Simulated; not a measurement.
MgO:
```cif
data_Mg4O4
_chemical_formula_sum 'O4 Mg4'
_space_group_name_H-M_alt 'Fm-3m'
_space_group_IT_number 225
_space_group_name_Hall '-F 4 2 3'
_cell_length_a 4.15922
_cell_length_b 4.15922
_cell_length_c 4.15922
_cell_angle_alpha 90.000
_cell_angle_beta 90.000
_cell_angle_gamma 90.000
loop_
_atom_site_label
_atom_site_type_symbol
_atom_site_symmetry_multiplicity
_atom_site_Wyckoff_symbol
_atom_site_fract_x
_atom_site_fract_y
_atom_site_fract_z
_atom_site_occupancy
O1 O 4 a 0.00000 0.00000 0.00000 1
Mg1 Mg 4 b 0.50000 0.50000 0.50000 1
```
(The calculation used a cell of 2 atoms; values per cell refer to that cell.)

This is the LDA-relaxed structure.

### Question
All from LDA (plane waves, PAW), unless another level is named. Predict the static dielectric constant ε0 (ions relaxed, cell fixed).

### Answer
9.76.

### Question
Give the electronic dielectric constant ε∞ (DFPT).

### Answer
3.18.

### Question
Next, the Born charges (a third of the trace)?

### Answer
O -1.97, Mg +1.97 e.

The cell was relaxed with LDA under the symmetry of its start; phonons on a q-mesh show no instability.

Potentials: the later of the program's two PAW sets.
